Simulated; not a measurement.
hypothetical PdGe (rock salt)

Space group Fm-3m (No. 225); a = 5.1660 Å, b = 5.1660 Å, c = 5.1660 Å, α = 90.00°, β = 90.00°, γ = 90.00°

```
atom  site  symmetry       x       y       z
----  ----  --------  ------  ------  ------
Ge      4a      m-3m  0.0000  0.0000  0.0000
Pd      4b      m-3m  0.5000  0.5000  0.5000
```
(The calculation used a cell of 2 atoms; values per cell refer to that cell.)

Two coordinates are scanned: the volume, and the ratio of the stretch along z (the conventional c axis) to the stretch across it. Atoms keep their fractional coordinates.

Level of theory: r2SCAN (plane waves to 500 eV, PAW, scalar-relativistic). k mesh 16×16×16 (Γ-centred), Fermi-Dirac smearing 0.05 eV. Compression counts positive. With partly filled bands, the response to shear is sensitive to the k mesh, so small differences along c/a are uncertain. PdGe is run without spin polarisation. PdGe was placed on the rocksalt prototype; in this space group it isn't among the measured cells at hand, so it is a hypothetical phase, unless it forms under other conditions; the measured ambient cells at hand have space group No. 62. PdGe was relaxed with its symmetry unable to fall. The last digit holds for this mesh only.

Changes of P (GPa) from the point V/V₀ = 1.000, (c/a)/(c/a)₀ = 1.000 when one coordinate moves alone (two changes are said to add if the coupling is within 5 % of the smaller one, nearly so within 20 %):

```tsv
point	change
V/V₀ = 1.000, (c/a)/(c/a)₀ = 0.880	4.11
V/V₀ = 1.000, (c/a)/(c/a)₀ = 0.940	0.97
V/V₀ = 0.960, (c/a)/(c/a)₀ = 1.000	5.43
V/V₀ = 0.980, (c/a)/(c/a)₀ = 1.000	2.55
V/V₀ = 1.020, (c/a)/(c/a)₀ = 1.000	-2.26
V/V₀ = 1.040, (c/a)/(c/a)₀ = 1.000	-4.26
V/V₀ = 1.000, (c/a)/(c/a)₀ = 1.060	0.84
V/V₀ = 1.000, (c/a)/(c/a)₀ = 1.120	3.04
```

Question: Do the two effects add at V/V₀ = 1.020, (c/a)/(c/a)₀ = 1.120? Give the computed change.

Answer: The sum of the single changes is -2.26 + (3.04) = 0.78; the calculation gives 0.57, so the coupling contributes -0.21 (under 20 % of the smaller single change, nearly additive).

Question: What is the change at V/V₀ = 0.960, (c/a)/(c/a)₀ = 0.880, where both move, and how far is it from the sum?

Answer: The sum of the single changes is 5.43 + (4.11) = 9.54; the calculation gives 10.23, so the coupling contributes 0.69 (under 20 % of the smaller single change, nearly additive).

(A scan under strain: stresses follow from slopes of the energy per volume, elastic moduli from its curvatures.)
